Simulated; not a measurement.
Ga:
```cif
data_Ga2
_chemical_formula_sum 'Ga2'
_space_group_name_H-M_alt 'P63/mmc'
_space_group_IT_number 194
_space_group_name_Hall '-P 6c 2c'
_cell_length_a 2.91902
_cell_length_b 2.91902
_cell_length_c 4.82298
_cell_angle_alpha 90.000
_cell_angle_beta 90.000
_cell_angle_gamma 120.000
loop_
_atom_site_label
_atom_site_type_symbol
_atom_site_symmetry_multiplicity
_atom_site_Wyckoff_symbol
_atom_site_fract_x
_atom_site_fract_y
_atom_site_fract_z
_atom_site_occupancy
Ga1 Ga 2 d 0.66667 0.33333 0.25000 1
```

Relaxed with PBEsol.

**Question.** Decompose the optical modes at the zone centre into irreducible representations, and say which are infrared and Raman allowed.

**Answer.** Point group 6/mmm: Γ_opt = B1g + E2g. Infrared: none. Raman: E2g.

**Question.** Assign frequencies (DFPT, DFT-PBEsol with PAW potentials).

**Answer.** E2g 36, B1g 161 cm⁻¹.

Subscripts of B labels follow the axes of the standard setting.

Space group P6_3/mmc (hcp (Mg type)). The start of the workflow was typed in or built on a structure type; neither database checked (COD, Materials Project) lists it. It is not the phase usual at ambient conditions (space group No. 64). Symmetry was held in the PBEsol relaxation. At this level the phase is mechanically unstable. As this level gives no gap, phonon frequencies hold no LO–TO term and depend on the k-mesh and smearing (Fermi–Dirac, 0.1 eV here).

Potentials: the earlier of the program's two PAW sets. The files were generated under PBE; for other functionals the program regenerates the frozen cores, and for LDA and PBEsol the local potential too.
